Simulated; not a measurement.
Zr₂SN₂ in space group P-3m1 (No. 164; Zr on 2d, S on 1a, N on 2d), the unnamed program at the PBE level (PAW). The conduction-band minimum lies at K, with 2 equivalent valleys. Second derivatives d²E/dk² of the lowest band at one valley (eV·Å²), along Cartesian directions:

```json
[
 {"direction": "[100]", "d²E/dk²": "21.65"},
 {"direction": "[010]", "d²E/dk²": "21.65"},
 {"direction": "[001]", "d²E/dk²": "9.456"},
 {"direction": "[110]", "d²E/dk²": "21.65"},
 {"direction": "[101]", "d²E/dk²": "15.55"},
 {"direction": "[011]", "d²E/dk²": "15.55"}
]
```

Task: Find the principal effective masses, the density-of-states mass and the conductivity mass.

Result: Off-diagonal terms follow from H_xy = H[110] − (H_xx + H_yy)/2, and m*/mₑ = 7.620 eV·Å² over each eigenvalue: 0.35, 0.35, 0.81. One valley's DOS mass (m₁m₂m₃)^(1/3) = 0.46, conductivity mass 3/(Σ 1/mᵢ) = 0.43 mₑ.

Task: What effective density of states Nc follows at 300 K for parabolic valleys?

Result: Nc = 2.509e19 × 2 × (0.46)^(3/2) ≈ 1.6e19 cm⁻³.

The workflow started from a Materials Project entry (that database holds measured and hypothetical structures alike); the Crystallography Open Database files this formula in space group No. 164, but the cells were not matched. Its standing as an ambient phase is unchecked. Symmetry was held in the PBE relaxation; its stability against distortions is not shown here. No spin polarisation was allowed. Spin–orbit coupling is left out wherever it is not named.

Potentials: the later of the program's two PAW sets.

Edges and masses are those of Kohn–Sham bands, whose gap is no quasiparticle gap.
